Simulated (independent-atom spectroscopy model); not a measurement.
# NaLiZnP₂O₇: electron backscattering and penetration

Material: NaLiZnP₂O₇, density 2.913 g/cm³ (from a DFT-relaxed cell). Monte Carlo simulation with 6000 electron tracks, free-atom Dirac elastic cross sections and the Joy-Luo stopping power; no straggling, secondaries or channelling.

Beam tilt 30° from the normal.

| beam (keV) | backscatter coefficient | mean exit energy / beam energy | depth holding 99 % of tracks (nm) | median deposition depth (nm) | radius holding 90 % of exits (nm) |
| --- | --- | --- | --- | --- | --- |
| 10 | 0.21 | 0.63 | 900 | 300 | 590 |
| 25 | 0.20 | 0.63 | 4300 | 1500 | 2800 |
| 30 | 0.20 | 0.63 | 5900 | 2000 | 3900 |

Run: 1.1 s of CPU time on 1 thread of Intel(R) Xeon(R) Processor @ 2.60GHz (shared host), peak memory 0.87 GiB.
